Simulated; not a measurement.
A 16-atom cell of KH₃F₄ (R-3c) from a materials database at its r2SCAN geometry, run in a PAW code at 2 levels of theory. No spin polarisation and no zero-point or thermal motion.

The r2SCAN input:
```yaml
crystal:
  lattice:
    - [3.7173415648, 2.1462081531, 3.8374773811]
    - [-3.7173415648, 2.1462081531, 3.8374773811]
    - [0.0, -4.2924163062, 3.8374773811]
  atoms:
    - { symbol: K, position: [0.0, 0.0, 0.0] }
    - { symbol: K, position: [0.5, 0.5, 0.5] }
    - { symbol: H, position: [0.4409406911, 0.25, 0.0590593089] }
    - { symbol: H, position: [0.25, 0.0590593089, 0.4409406911] }
    - { symbol: H, position: [0.75, 0.9409406911, 0.5590593089] }
    - { symbol: H, position: [0.9409406911, 0.5590593089, 0.75] }
    - { symbol: H, position: [0.0590593089, 0.4409406911, 0.25] }
    - { symbol: H, position: [0.5590593089, 0.75, 0.9409406911] }
    - { symbol: F, position: [0.75, 0.0727849894, 0.4272150106] }
    - { symbol: F, position: [0.9272150106, 0.5727849894, 0.25] }
    - { symbol: F, position: [0.25, 0.9272150106, 0.5727849894] }
    - { symbol: F, position: [0.5727849894, 0.25, 0.9272150106] }
    - { symbol: F, position: [0.25, 0.25, 0.25] }
    - { symbol: F, position: [0.75, 0.75, 0.75] }
    - { symbol: F, position: [0.4272150106, 0.75, 0.0727849894] }
    - { symbol: F, position: [0.0727849894, 0.4272150106, 0.75] }
kpoints:
  mp_grid: { grid: [4, 4, 4] }
  band_path:
    path:
      - [0.0, 0.0, 0.0]
      - [0.5, 0.5, 0.5]
      - [0.6248070684, 0.3751929316, 0.5]
      - [0.5, -0.3751929316, 0.3751929316]
      - [0.5, 0.0, 0.0]
      - [0.4375964658, -0.4375964658, 0.0]
      - [0.5624035342, 0.0, 0.4375964658]
      - [0.5, 0.0, 0.5]
    npoints: 1
hamiltonian:
  xc: r2scan
scf:
  occupations: { method: fixed }
  n_extra_bands: 8
output:
  forces: true
  stress: true
  eigenvalues: true
```

Main results, then, where recorded, the levels near the gap in eV from the Fermi energy (columns number the bands from 0), one row a point of the path (Γ, T, H₂, H₀, L, S₀, S₂, F):
```
Crystal: 16 atoms, lattice volume = 183.697 Å³
Symmetry: 12 space group operations
Space group: R-3c (ITA 167)
```
```
Basis set: ecut = 500 eV, 4627 PW (Γ)
k-points: 13 of 64
SCF 1 converged in 7 iterations: F = -9668.811360 eV  dr2 = 4.53e-8
Free energy (F): -9668.811360 eV
Fermi energy:    -2.477889 eV
--- Forces (eV/Å), atoms counted from 1 ---
  atom   1  K       0.00000      0.00000      0.00000
  atom   2  K       0.00000      0.00000      0.00000
  atom   3  H       0.00177      0.00307      0.00000
  atom   4  H       0.00177    -0.00307      0.00000
  atom   5  H     -0.00177      0.00307      0.00000
  atom   6  H       0.00355      0.00000      0.00000
  atom   7  H     -0.00355      0.00000      0.00000
  atom   8  H     -0.00177    -0.00307      0.00000
  atom   9  F       0.00218    -0.00378      0.00000
  atom  10  F       0.00437      0.00000      0.00000
  atom  11  F     -0.00218      0.00378      0.00000
  atom  12  F     -0.00218    -0.00378      0.00000
  atom  13  F       0.00000      0.00000      0.00000
  atom  14  F       0.00000      0.00000      0.00000
  atom  15  F       0.00218      0.00378      0.00000
  atom  16  F     -0.00437      0.00000      0.00000
--- Stress (GPa, compression-positive) ---
        0.012728       0.000000       0.000000
        0.000000       0.012728       0.000000
        0.000000       0.000000      -0.006821
  P = ⅓ Tr σ = 0.0062 GPa (0.062 kbar)
```
```tsv
band_36	band_37	band_38	band_39	band_40	band_41	band_42
-0.054	-0.054	-0.004	0.000	8.529	12.156	12.156
-0.217	-0.217	-0.170	-0.170	11.454	11.454	12.088
-0.217	-0.217	-0.120	-0.120	11.479	11.479	11.807
-0.217	-0.217	-0.120	-0.120	11.479	11.479	11.807
-0.084	-0.084	-0.069	-0.069	10.229	10.229	12.539
-0.181	-0.123	-0.064	-0.031	11.020	11.154	11.322
-0.181	-0.123	-0.064	-0.031	11.020	11.154	11.322
-0.169	-0.127	-0.063	-0.026	10.986	11.280	11.488
```

With r2SCAN the gap is 8.53 eV and direct, at Γ.

Task: In the first input these blocks are replaced (the band path and keys that only write files left aside):
```yaml
hamiltonian:
  xc: pbe0
```
What comes out?

Result:
```
Basis set: ecut = 420 eV, 3595 PW (Γ)
k-points: 13 of 64
SCF 1 stopped early in 2 iterations: F = -9647.050022 eV  dr2 = 1.57e-3
Exchange kernel: α = 0.2500, full range, Wigner–Seitz truncation, v(0) = 17776.2887 eV·Å³, q-mesh 4×4×4
SCF 2 stopped early in 7 iterations: F = -9648.868107 eV  dr2 = 5.50e-6
hybrid outer 1: dexx = +2.997e-2 eV, tail = 4.58e-5 eV
SCF 3 converged in 4 iterations: F = -9648.868938 eV  dr2 = 5.99e-10
hybrid outer 2: dexx = +1.063e-6 eV, tail = 2.61e-8 eV, Δε = 1.77e-3 eV, ΔF = 4.40e-3 eV/Å
Free energy (F): -9648.868938 eV
Fermi energy:    -4.038504 eV
--- Forces (eV/Å), atoms counted from 1 ---
  atom   1  K       0.00000      0.00000      0.00000
  atom   2  K       0.00000      0.00000      0.00000
  atom   3  H       0.09698      0.16798      0.00000
  atom   4  H       0.09698    -0.16798      0.00000
  atom   5  H     -0.09698      0.16798      0.00000
  atom   6  H       0.19396      0.00000      0.00000
  atom   7  H     -0.19396      0.00000      0.00000
  atom   8  H     -0.09698    -0.16798      0.00000
  atom   9  F       0.12936    -0.22406      0.00000
  atom  10  F       0.25872      0.00000      0.00000
  atom  11  F     -0.12936      0.22406      0.00000
  atom  12  F     -0.12936    -0.22406      0.00000
  atom  13  F       0.00000      0.00000      0.00000
  atom  14  F       0.00000      0.00000      0.00000
  atom  15  F       0.12936      0.22406      0.00000
  atom  16  F     -0.25872      0.00000      0.00000
--- Stress (GPa, compression-positive) ---
        0.364135       0.000000       0.000000
        0.000000       0.364135       0.000000
        0.000000       0.000000       1.476277
  P = ⅓ Tr σ = 0.7348 GPa (7.348 kbar)
```
```tsv
band_36	band_37	band_38	band_39	band_40	band_41	band_42
-0.077	-0.077	-0.017	0.000	10.778	14.550	14.550
-0.151	-0.151	-0.151	-0.151	13.784	13.784	14.438
-0.149	-0.149	-0.103	-0.103	13.820	13.820	14.110
-0.149	-0.149	-0.103	-0.103	13.820	13.820	14.110
-0.094	-0.094	-0.065	-0.065	12.507	12.507	14.932
-0.126	-0.121	-0.075	-0.013	13.344	13.456	13.596
-0.126	-0.121	-0.075	-0.013	13.344	13.456	13.596
-0.129	-0.110	-0.072	-0.009	13.311	13.552	13.811
```
PBE0 gives a direct gap of 10.78 eV at Γ. With the atoms held, the mean pressure is +0.7 GPa (compression positive). The stress of a hybrid is loosely converged here.

Totals of different functionals can't be compared.

The meshes of the hybrids are coarse, so their gaps aren't converged to the digits shown.

Wall times with 16 atoms in the input: r2SCAN single point, 4.3 s; PBE band structure, 18 s; r2SCAN relaxation, 63 s; PBE0 single point, 1.9 min; PBE relaxation, 2.6 min. They ran on one NVIDIA H100 GPU, with 2 threads of AMD EPYC 7R13 (Zen 3). Each time covers all that its run computed. The hosts were shared, so the times are rough. The program was a development build.
